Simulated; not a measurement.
Input:

Input:
```yaml
crystal:
  lattice:
    - [4.0371768588, 0.0, 0.0]
    - [-2.0185884294, 3.4962977193, 0.0]
    - [0.0, 0.0, 38.0]
  periodic: [true, true, false]
  atoms:
    - { symbol: S, position: [0.3333333333, 0.6666666667, 0.4262216047] }
    - { symbol: Y, position: [0.6666666667, 0.3333333333, 0.4622283449] }
    - { symbol: C, position: [0.0, 0.0, 0.5] }
    - { symbol: Y, position: [0.3333333333, 0.6666666667, 0.5377716551] }
    - { symbol: S, position: [0.6666666667, 0.3333333333, 0.5737783953] }
kpoints:
  mp_grid: { grid: [18, 18, 1] }
hamiltonian:
  xc: r2scan
  dispersion: d4
  pseudopotentials: { kind: paw }
scf:
  occupations: { method: gaussian, width: 0.05 }
relax:
  f_tol: 0.005
  max_steps: 150
output:
  eigenvalues: true
  stress: true
  write_potential: true
  volumetric_format: []
```

Output (shortened):

```
WARN output.stress: scf.convergence.dr2_threshold = 2.5e-8 eV (the default of a walk held to its f_tol) is looser than the 5e-10 eV advised for a printed …
Pseudopotential: S, paw, valence charge 6
Pseudopotential: Y, paw, valence charge 11
Pseudopotential: C, paw, valence charge 4
Functional definition: r2SCAN
Crystal: 5 atoms, lattice volume = 536.377 Å³
Basis set: ecut = 500 eV, 13729 PW (Γ), exchange–correlation on 120×120×1152 points (64 copies of the dense FFT grid, shifted against one another)
Bands: 24, of which v1, the nominal top of the filled ones, is band 19 counted from 1 (18 counted from 0)
Symmetry: 12 space group operations
Space group: P-3m1 (ITA 164), of the structure as read, at distance tolerance 8.1e-5 Å
k-points: 37 of 324
SCF 1 converged in 7 iterations: F = -9787.462940 eV  dr2 = 2.89e-7
relax step   1: F+E_penalty+E_count = -9787.46294033 eV  Δ(F+E_penalty+E_count) = +0.000e0 eV  max|allowed force component| = 6.918e-1 eV/Å  Δτ_max = 0.0000 Å  (7 SCF iters, dr2 threshold 6.25e-7 eV, accepted)
Crystal: 5 atoms, lattice volume = 536.377 Å³
SCF 2 converged in 5 iterations: F = -9787.537465 eV  dr2 = 9.09e-6
relax step   2: F+E_penalty+E_count = -9787.53746513 eV  Δ(F+E_penalty+E_count) = -7.452e-2 eV  max|allowed force component| = 5.135e-1 eV/Å  Δτ_max = 0.1944 Å  (5 SCF iters, dr2 threshold 2.99e-5 eV, accepted)
Crystal: 5 atoms, lattice volume = 536.377 Å³
SCF 3 converged in 7 iterations: F = -9787.420374 eV  dr2 = 2.61e-6
relax step   3: F+E_penalty+E_count = -9787.42037353 eV  Δ(F+E_penalty+E_count) = +1.171e-1 eV  max|allowed force component| = 1.082e0 eV/Å  Δτ_max = 0.1733 Å  (7 SCF iters, dr2 threshold 1.65e-5 eV, rejected (line search))
Crystal: 5 atoms, lattice volume = 536.377 Å³
SCF 4 converged in 8 iterations: F = -9787.561706 eV  dr2 = 2.13e-8
relax step   4: F+E_penalty+E_count = -9787.56170588 eV  Δ(F+E_penalty+E_count) = -2.424e-2 eV  max|allowed force component| = 1.924e-2 eV/Å  Δτ_max = 0.0308 Å  (8 SCF iters, accepted)
Crystal: 5 atoms, lattice volume = 536.377 Å³
SCF 5 converged in 5 iterations: F = -9787.561748 eV  dr2 = 1.43e-8
relax step   5: F+E_penalty+E_count = -9787.56174819 eV  Δ(F+E_penalty+E_count) = -4.231e-5 eV  max|allowed force component| = 6.252e-4 eV/Å  Δτ_max = 0.0019 Å  (5 SCF iters, accepted)
Crystal: 5 atoms, lattice volume = 536.377 Å³
SCF 6 converged in 2 iterations: F = -9787.561748 eV  dr2 = 2.22e-9
WARN: The output density's exchange-correlation potential varies sharply where the density is thin …
SCF converged after 2 iterations
Stability not checked: this state was not tested for a lower state beside it, because too few of the mixer's solves of this state at the end of the SCF gave a …
Free energy (F): -9787.561748 eV
Harris-Foulkes:  -9787.561748 eV  (|F-HF|=4.46e-10)
Internal energy: -9787.558637 eV  (E = F + TS)
E sigma→0 (E₀):  -9787.560193 eV
Entropy (-TS):   -0.003111 eV (-0.622 meV/atom)
Fermi energy:    -6.618162 eV
--- Per-component energies (eV) ---
  E_band       = -777.844749
  E_kinetic    = 903.253620
  E_local      = -69276.537545  (includes V_loc(G=0)·N_el)
  E_nonlocal   = 181.847966
  E_hartree    = 34093.851658
  E_xc         = -565.813650
  E_vxc        = -696.974990  (∫ρ·V_xc dr)
  E_paw        = -7001.654446  (= ΣΔE_a)
  E_vpaw       = -114.052643  (= ΣTr[D̂ρ^β])
  E_aug_tail   = 0.000011  (compensation charges beyond the density's cutoff)
  E_vtau       = 36.913815  (kinetic-family band-sum trace: ∫τ·v_τ [+ j·A + Jᵃ·Aᵃ] dr)
  E_ewald      = 31878.378645
  E_disp       = -0.332683  (pairwise vdW)
  E_core_change = -0.552214  (= ΣΔE_core)
  E_smearing   = -0.003111  (= −TS)
  E_closure    = 0.000000  (closes the sum)
  Σ components = -9787.561748   (vs F -9787.561748, Δ=0.00e0)
--- Forces (eV/Å), atoms counted from 1 ---
  atom   1  S      0.00000000     0.00000000     0.00029355
  atom   2  Y      0.00000000     0.00000000    -0.00059659
  atom   3  C      0.00000000     0.00000000     0.00000000
  atom   4  Y      0.00000000     0.00000000     0.00059659
  atom   5  S      0.00000000     0.00000000    -0.00029355
  max |Σ_I F_I| component: 2.54e-17 eV/Å
--- 2D stress c σ (N/m, compression-positive) ---
       -3.065161       0.000000       0.000000
        0.000000      -3.065161       0.000000
        0.000000       0.000000       0.000000
  P = ½ c Tr σ = -3.0652 N/m
--- Band table (eV; the first three rows and the last of 37) ---
  k-point 0: bands = ["-49.3852", "-49.3541", "-28.9465", "-28.7060", "-28.6669", "-28.6669", "-28.6214", "-28.6214", "-18.5899", "-18.4236", "-15.4461", "-9.4268", "-8.8009", "-8.8009", "-8.2902", "-8.2076", "-8.2076", "-6.1142", "-6.1142", "-5.9976", …
  k-point 1: bands = ["-49.3846", "-49.3539", "-28.9437", "-28.7162", "-28.6692", "-28.6639", "-28.6283", "-28.6218", "-18.5719", "-18.4133", "-15.4520", "-9.3991", "-8.8433", "-8.7817", "-8.2759", "-8.2173", "-8.2025", "-6.2453", "-6.1719", "-5.9596", …
  k-point 2: bands = ["-49.3829", "-49.3535", "-28.9356", "-28.7409", "-28.6758", "-28.6619", "-28.6463", "-28.6232", "-18.5211", "-18.3840", "-15.4664", "-9.3210", "-8.9114", "-8.7266", "-8.4396", "-8.1887", "-8.0870", "-6.5496", "-6.3190", "-5.8944", …
  k-point 36: bands = ["-49.3558", "-49.3558", "-28.8860", "-28.8860", "-28.8415", "-28.7134", "-28.7066", "-28.7066", "-18.0648", "-18.0648", "-15.3102", "-8.9900", "-8.9646", "-8.9646", "-8.9451", "-8.1276", "-8.1276", "-7.0315", "-7.0315", "-6.9884", …
--- Relaxed structure (5 steps of the walk, 4 accepted, 0 SCFs on fresh bases) ---
  F+E_penalty+E_count = -9787.56174819 eV   max|allowed force component| = 6.252e-4 eV/Å
  cell:  # Å, volume = 536.3765 Å³
    - [4.037176858804929, 0.0, 0.0]
    - [-2.0185884294024645, 3.4962977192957307, 0.0]
    - [0.0, 0.0, 38.0]
  atoms:
    - { symbol: S, position: [0.33333333333333337, 0.6666666666666667, 0.43070186462438964] }
    - { symbol: Y, position: [0.6666666666666667, 0.33333333333333337, 0.46365779952769226] }
    - { symbol: C, position: [0.0, 0.0, 0.5] }
    - { symbol: Y, position: [0.33333333333333337, 0.6666666666666667, 0.5363422004723077] }
    - { symbol: S, position: [0.6666666666666667, 0.33333333333333337, 0.5692981353756104] }
```

Cost: very roughly 7 core-minutes on shared cores.

This run is a variant of the relaxed cell: strain +4 % along x, +4 % along y, atoms relaxed.

The layer was typed in or built on a layer type; whether it exists free-standing was not checked. The strained cell keeps its size and symmetry.

Potentials: the later of the program's two PAW sets.

The program is a plane-wave DFT code.
